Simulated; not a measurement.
# PaTl, relaxed from a CuAu-type start to space group Cmmm (read at 0.02 Å)

The computed numbers are results of PBE+U (U_eff = 3 eV on Pa 5f), scalar-relativistic (collinear spin) in a plane-wave PAW code at 420 eV, Γ-centred 8×8×6 mesh, 0.05 eV Gaussian smearing; PAW files: the program's generated set soft_2.

```
Pa Tl
1.0
     3.52070   -0.01308    0.00000
    -0.01308    3.52070    0.00000
     0.00000    0.00000    4.61643
Pa Tl
1 1
Cartesian
  0.0000 0.0000 0.0000
  1.7538 1.7538 2.3082
```

This is a trial structure made by placing the elements on a prototype's sites, so it needn't be the stable form.

Magnetic state: ferromagnetic, site spin moments Pa 1.15 μB.

The geometry was relaxed with PBE+U and stays fixed; the gap of the first row includes a band path, the others are on their meshes. A negative pressure means that the level wants a smaller cell.

```tsv
level	k-mesh	gap (eV)	P (GPa)	largest spin moment (μB)	f electrons (Löwdin)
PBE+U (U_eff = 3 eV on Pa 5f)	8×8×6	metal	0.0	1.15	1.34
HSE06	6×6×6	metal	-2.4	1.47	1.47
PBE+U (U_eff = 3 eV on Pa 5f) with spin–orbit coupling, moments started along [001]	8×8×6	metal	-0.5	0.22	1.29
PBE+U (U_eff = 3 eV on Pa 5f) with spin–orbit coupling, moments started along [111]	8×8×6	metal	-0.5	0.22	1.29
```

Q: Give the gap, the largest spin moment and the pressure for PBE+U (U_eff = 2 eV on Pa 5f) (8×8×6).

A: Gap zero (metallic), pressure -0.9 GPa, largest spin moment 1.17 μB.

Q: And under PBE+U (U_eff = 1 eV on Pa 5f) (8×8×6): gap, the largest spin moment, pressure?

A: Gap zero (metallic), pressure -2.5 GPa, largest spin moment 1.15 μB.

**Reading the ladder.**

To first order a pressure P at this geometry moves the equilibrium volume by ΔV/V ≈ P/B0, with B0 = 71 GPa from PBE+U's equation of state: PBE+U (U_eff = 2 eV on Pa 5f) −0.89/70.9 = −1.3 %, about 28.3 Å³/atom; PBE+U (U_eff = 1 eV on Pa 5f) −2.49/70.9 = −3.5 %, about 27.6 Å³/atom; PBE+U (U_eff = 3 eV on Pa 5f) with spin–orbit coupling −0.50/70.9 = −0.7 %, about 28.4 Å³/atom; HSE06 −2.36/70.9 = −3.3 %, about 27.7 Å³/atom (from 28.61). These are estimates, not relaxations.

From U = 1 to 3 eV on Pa the pressure goes from -2.5 to 0.0 GPa, the crystal stays metallic, and the largest spin moment goes from 1.15 to 1.15 μB. A larger U localises the open shell and takes it out of the bonding, so the cell wants to grow.

Site moments are integrated over atomic spheres, and over Gaussian weights of 0.5 Å with spin–orbit coupling, which catches less, so rows with and without it don't compare exactly; the coupling itself also lowers spin moments.

A U this large suits insulating oxides and halides; in metallic or weakly ionic compounds it tends to overlocalise the f shell and to swell the cell, often by several per cent. Moments, order and f weight that it makes in a metal aren't predictions.

Open d and f shells can converge to several self-consistent states; this is the one that the run reached.

The hybrid's mesh is coarser. The hybrid's pressure is less tightly converged. Pressures are a third of the stress tensor's trace.

Cost: 13 of the runs behind this (inputs of 2 atoms) took 17 s to 4.4 min of wall time each (median 35 s), on 2 threads (processor not recorded). For example: PBE+U single point (2 runs), 17 s each; PBE+U fixed-volume relaxation (7 runs), 29 to 49 s each; PBE+U single point with spin-orbit coupling (2 runs), 1.9 to 2.2 min each; HSE06 single point, 4.4 min. The times give a sense of scale, and aren't a controlled comparison. The program was a development build.
